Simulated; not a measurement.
CuCl:
```cif
data_Cl4Cu4
_chemical_formula_sum 'Cu4 Cl4'
_space_group_name_H-M_alt 'F-43m'
_space_group_IT_number 216
_space_group_name_Hall 'F -4 2 3'
_cell_length_a 5.35743
_cell_length_b 5.35743
_cell_length_c 5.35743
_cell_angle_alpha 90.000
_cell_angle_beta 90.000
_cell_angle_gamma 90.000
loop_
_atom_site_label
_atom_site_type_symbol
_atom_site_symmetry_multiplicity
_atom_site_Wyckoff_symbol
_atom_site_fract_x
_atom_site_fract_y
_atom_site_fract_z
_atom_site_occupancy
Cu1 Cu 4 a 0.00000 0.00000 0.00000 1
Cl1 Cl 4 c 0.25000 0.25000 0.25000 1
```
(The calculation used a cell of 2 atoms; values per cell refer to that cell.)

Relaxed with r²SCAN.

Q: Decompose the optical modes at the zone centre into irreducible representations, and say which are infrared and Raman allowed.

A: Point group -43m: Γ_opt = T2. Infrared: T2. Raman: T2.

Q: Assign frequencies (DFPT, the unnamed program at the r²SCAN level (PAW); without the LO–TO term).

A: T2 155 cm⁻¹.

The r²SCAN relaxation kept the symmetry of its start; phonons on a q-mesh show no instability. No spin polarisation was allowed.

Potentials: the earlier of the program's two PAW sets.
